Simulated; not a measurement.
The relaxed structure here is a generated cell of Be: the first start was made by placing the elements on the sites of a structure type, and the end was not matched to a known phase here, so it may be hypothetical. Known forms of Be include space group No. 194.

The end point of a relaxation of Be. Level of theory: PBEsol (plane waves to 420 eV, PAW, scalar-relativistic).

```cif
data_Be2
_chemical_formula_sum 'Be2'
_space_group_name_H-M_alt 'P 1'
_space_group_IT_number 1
_cell_length_a 3.68447
_cell_length_b 3.68447
_cell_length_c 2.14332
_cell_angle_alpha 90.000
_cell_angle_beta 90.000
_cell_angle_gamma 143.152
loop_
_space_group_symop_operation_xyz
  'x, y, z'
loop_
_atom_site_label
_atom_site_type_symbol
_atom_site_fract_x
_atom_site_fract_y
_atom_site_fract_z
_atom_site_occupancy
Be1 Be 0.86120 0.13880 0.25000 1
Be2 Be 0.13880 0.86120 0.75000 1
```

Q: Find the space group and the Wyckoff positions (tolerance 0.01 Å).

A: Space group Cmcm (No. 63); a = 2.3290 Å, b = 6.9912 Å, c = 2.1433 Å, α = β = γ = 90.00°

| atom | site | symmetry | x | y | z |
|---|---|---|---|---|---|
| Be | 4c | m2m | 0.0000 | 0.1388 | 0.7500 |

Q: Give the shortest distances between elements (the closest pairs, up to four, under 3.6 Å).

A: Be–Be 2.14 Å.

The volume per atom comes out as 8.72 Å³, the band gap is zero (metallic) and the density of states at the Fermi level is about 0.29 states/eV/atom (0.05 eV Fermi–Dirac broadening, 21×21×21 k-mesh).

No spin polarisation in the result.

The run could not lose the symmetry of its start: the end is stationary, and may be a saddle point rather than a minimum.

It was reached from a disturbed copy of a I4/mmm (No. 139) cell, against which it lies -0.19 eV/atom.
